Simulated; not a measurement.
Relaxed AlGaAs2 (space group R3m):

```
CELL_PARAMETERS angstrom
      2.00396     1.15699     6.54457
     -2.00396     1.15699     6.54457
      0.00000    -2.31398     6.54457
ATOMIC_POSITIONS crystal
  Al 0.99977 0.99977 0.99977
  Ga 0.50016 0.50016 0.50016
  As 0.12498 0.12498 0.12498
  As 0.62511 0.62511 0.62511
```

In this cell atom 3 (As, nearest neighbour Ga at 2.455 Å; its periodic images, 4.0 Å or more away, move with it) is moved by s along Cartesian [110], unit vector (0.707, 0.707, 0.000); all other atoms and the cell stay fixed.

Computed with PBEsol (plane waves to 420 eV, PAW, scalar-relativistic). k mesh 8×8×8 (Γ-centred), Fermi-Dirac smearing 0.05 eV. The energy includes the smearing's −TS. As the smearing reaches across the gap at some points, energies and forces of such displacements shift with the k mesh and the smearing. AlGaAs2 was relaxed with its symmetry unable to fall. This structure of AlGaAs2 comes from the Materials Project and wasn't matched to a measured cell, so whether it has been observed is unchecked. The zero of ΔE is the undisplaced structure. The last digit holds for this mesh only.

```json
[
 {"s (Å)": "-0.740", "ΔE (meV/cell)": "withheld"},
 {"s (Å)": "-0.592", "ΔE (meV/cell)": "2303.7"},
 {"s (Å)": "-0.444", "ΔE (meV/cell)": "1161.8"},
 {"s (Å)": "-0.296", "ΔE (meV/cell)": "468.7"},
 {"s (Å)": "-0.148", "ΔE (meV/cell)": "107.4"},
 {"s (Å)": "0.000", "ΔE (meV/cell)": "0.0"},
 {"s (Å)": "0.148", "ΔE (meV/cell)": "91.8"},
 {"s (Å)": "0.296", "ΔE (meV/cell)": "340.6"},
 {"s (Å)": "0.444", "ΔE (meV/cell)": "710.5"},
 {"s (Å)": "0.592", "ΔE (meV/cell)": "1170.3"},
 {"s (Å)": "0.740", "ΔE (meV/cell)": "1693.2"}
]
```

Q: Fit a polynomial form (powers 2, 3, 4) to the given rows and predict ΔE at s = -0.740.

A: Least squares on the 10 given rows: ΔE = (4589)·s² + (-2728)·s³ + (971.9)·s⁴, in meV/cell with s in Å; root-mean-square residual 8.81 meV/cell. At -0.740 the fit gives 3909.8 meV/cell; the calculation gives 4072.6 meV/cell, so the extrapolation is off by -162.8 (-4.0 %). The quadratic term alone would give 2512.9 meV/cell.

(A displaced cell: forces are minus the slopes of the energy, force constants its curvatures, and phonons follow from these.)
